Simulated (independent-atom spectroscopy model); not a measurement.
# X-ray reflectivity of WS₂ / Al₂O₃

Model calculation of the specular X-ray reflectivity by Parratt recursion with Névot-Croce roughness and Henke factors; no beam divergence or background; θ is the grazing angle of incidence, not 2θ. Photon energy 6930.3 eV; layers from the top.

```
layer  density (g/cm³)  thickness (nm)  roughness of its top (nm)
  WS₂             6.85            3.63                       0.65
Al₂O₃             3.95       substrate                       0.26
```

| θ (°) | log₁₀ R |
| --- | --- |
| 0.1 | -0.02 |
| 0.15 | -0.03 |
| 0.2 | -0.04 |
| 0.25 | -0.06 |
| 0.3 | -0.09 |
| 0.35 | -0.50 |
| 0.4 | -0.88 |
| 0.45 | -1.11 |
| 0.5 | -1.30 |
| 0.55 | -1.46 |
| 0.6 | -1.61 |
| 0.65 | -1.75 |
| 0.7 | -1.88 |
| 0.75 | -2.02 |
| 0.8 | -2.15 |
| 0.85 | -2.29 |
| 0.9 | -2.43 |
| 0.95 | -2.57 |
| 1 | -2.72 |
| 1.05 | -2.88 |
| 1.1 | -3.04 |
| 1.15 | -3.22 |
| 1.2 | -3.40 |
| 1.25 | -3.61 |
| 1.3 | -3.83 |
| 1.35 | -4.07 |
| 1.4 | -4.32 |
| 1.45 | -4.58 |
| 1.5 | -4.78 |
| 1.55 | -4.86 |
| 1.6 | -4.82 |
| 1.65 | -4.74 |
| 1.7 | -4.66 |
| 1.75 | -4.60 |
| 1.8 | -4.56 |
| 1.85 | -4.54 |
| 1.9 | -4.54 |
| 1.95 | -4.55 |
| 2 | -4.58 |
| 2.05 | -4.62 |
| 2.1 | -4.67 |
| 2.15 | -4.73 |
| 2.2 | -4.80 |
| 2.25 | -4.88 |
| 2.3 | -4.98 |
| 2.35 | -5.08 |
| 2.4 | -5.19 |
| 2.45 | -5.31 |
| 2.5 | -5.45 |
| 2.55 | -5.59 |
| 2.6 | -5.74 |
| 2.65 | -5.90 |
| 2.7 | -6.05 |
| 2.75 | -6.19 |
| 2.8 | -6.29 |
| 2.85 | -6.35 |
| 2.9 | -6.37 |
| 2.95 | -6.36 |
| 3 | -6.33 |
| 3.05 | -6.30 |

The reflectivity stays below one half from 0.35° on. Away from its ends the grid shows 2 minima deeper than 0.02 in log₁₀ R, and log₁₀ R is -6.3 at 3.05°.
